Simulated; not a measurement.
FeGe in space group P2_13 (No. 198; Ge on 4a, Fe on 4a) at seven volumes, DFT-PBEsol with PAW potentials, atoms relaxed at each in a fixed cubic cell. One row is withheld.

```tsv
V (Å³/atom)	P (GPa)
11.045	21.77
11.409	13.50
11.773	6.18
12.137	0.00
12.501	-5.09
12.865	-9.24
13.229	?
```

Task: Fit the shown pressures and predict the withheld one.

Result: P = (3/2)B₀(x^(7/2) − x^(5/2))[1 + (3/4)(B′ − 4)(x − 1)] with x = (V₀/V)^(2/3). Least squares on the six rows gives V₀ = 12.144 Å³/atom, B₀ = 185 GPa, B′ = 4.63. At V = 13.229, x = 0.9445 and P = -12.99 GPa. The run itself gave -12.53 GPa.

The cell was relaxed with PBEsol under the symmetry of its start. Spin order of the final state: ferromagnetic, chosen from 4 collinear starts compared on coarse meshes (ties went to the first, and starts can fall back to one state), not a proven ground state.

Potentials: the later of the program's two PAW sets.
